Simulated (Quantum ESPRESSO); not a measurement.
Band energies of GaS monolayer

```xyz
4
Lattice="3.5798 0.0000 0.0000 -1.7899 3.1002 0.0000 0.0000 0.0000 18.1000" Properties=species:S:1:pos:R:3 pbc="T T T"
S      0.0000     2.0668    -2.2971
S      1.7899     1.0334     2.2971
Ga     0.0000     0.0000    -1.2162
Ga     0.0000     0.0000     1.2162
```

norm-conserving PBE (Quantum ESPRESSO, 80 Ry, no spin-orbit coupling); path ΓMKΓ; energies in eV from the valence-band maximum.

```csv
k (1/Å),point,band 15,band 16,band 17,band 18,band 19,band 20,band 21,band 22
0.00,Γ,-0.86,-0.86,-0.79,-0.79,-0.10,2.58,3.72,5.37
0.11,,-1.11,-1.03,-0.92,-0.83,-0.07,2.78,3.91,5.20
0.23,,-1.69,-1.57,-1.07,-0.96,-0.02,3.19,4.29,4.87
0.45,,-2.93,-2.40,-1.51,-1.34,-0.05,3.30,4.04,4.67
0.56,,-3.32,-2.39,-1.73,-1.54,-0.18,3.03,3.75,4.40
0.79,,-3.26,-2.26,-2.07,-1.85,-0.67,2.74,3.15,3.78
0.90,,-2.97,-2.35,-2.16,-1.94,-0.87,2.71,2.95,3.59
1.01,M,-2.70,-2.54,-2.20,-1.97,-0.94,2.71,2.88,3.52
1.25,,-3.07,-2.99,-2.37,-2.15,-0.98,2.98,3.47,4.37
1.36,,-3.54,-3.50,-2.23,-2.10,-1.08,3.14,3.88,4.11
1.60,K,-4.05,-4.05,-1.93,-1.93,-1.41,3.51,3.51,3.96
1.69,,-3.98,-3.96,-2.10,-1.89,-1.30,3.47,3.54,4.03
1.87,,-3.53,-3.45,-2.70,-1.93,-0.83,3.58,3.59,4.33
1.96,,-3.23,-3.10,-2.93,-2.02,-0.59,3.65,3.71,4.47
2.05,,-3.21,-2.76,-2.73,-2.12,-0.38,3.71,3.87,4.60
2.23,,-3.13,-2.35,-2.00,-1.97,-0.09,3.86,4.03,5.03
2.32,,-2.83,-2.35,-1.65,-1.64,-0.03,3.92,4.01,5.32
2.50,,-1.91,-1.81,-1.14,-1.09,-0.01,3.39,4.39,4.86
2.59,,-1.42,-1.35,-0.99,-0.92,-0.04,3.03,4.16,5.00
2.77,Γ,-0.86,-0.86,-0.79,-0.79,-0.10,2.58,3.72,5.37
```

The PBE gap is indirect, 2.58 eV, from 69 % of the way from K to Γ to Γ; the smallest direct gap is 2.68 eV. Another valence extremum on the path lies within 0.02 eV, too close to call. The valence-band maximum lies 6.19 eV below the vacuum level.

Spin-orbit splittings are left out.

Geometry relaxed with PBEsol.

This is a model layer cut from the bulk structure; whether it is stable on its own was not checked.
